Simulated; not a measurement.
Relaxed CrCuO$_{2}$ (delafossite type, space group R-3m):

```xyz
4
Lattice="1.4821 0.8557 5.6402 -1.4821 0.8557 5.6402 0.0000 -1.7114 5.6402" Properties=species:S:1:pos:R:3 pbc="T T T"
Cu     0.0000     0.0000     0.0000
Cr     0.0000     0.0000     8.4603
O      0.0000     0.0000     1.8295
O      0.0000     0.0000    15.0912
```

In each cell atom 3 (O, nearest neighbour Cu at 1.829 Å; its periodic images, 3.0 Å or more away, move with it) moves by s·(0.577, 0.577, 0.577) (along Cartesian [111]), the rest being held.

Method: PBEsol (plane waves to 420 eV, PAW, scalar-relativistic). k mesh 10×10×10 (Γ-centred), Fermi-Dirac smearing 0.05 eV. F∥ is the force on the atom along that direction. CrCuO2 is run spin-polarised and with no Hubbard U. CrCuO2 was relaxed with its symmetry unable to fall. Relaxed CrCuO2 ends ferromagnetic. The PAW data are the program's earlier set. Other magnetic orders were not checked, so this need not be the ground state.

```tsv
s (Å)	F∥ (eV/Å)
-0.370	4.081
-0.296	3.527
-0.222	2.833
-0.148	2.010
-0.074	1.065
0.000	0.000
0.074	-1.185
0.148	-2.490
0.222	-3.909
0.296	-5.428
0.370	-7.011
```

### Question
What is the force constant k = d²E/ds² of this move at s = 0?

### Answer
15.2 eV/Å². The forces along the line at the two nearest points give (1.065 − (-1.185)) / (2·0.074) = 15.20 eV/Å²; the next pair corrects for the finite step.

(For displaced atoms, the force is minus the slope of the energy, and its curvature is a force constant, which sets phonon frequencies.)
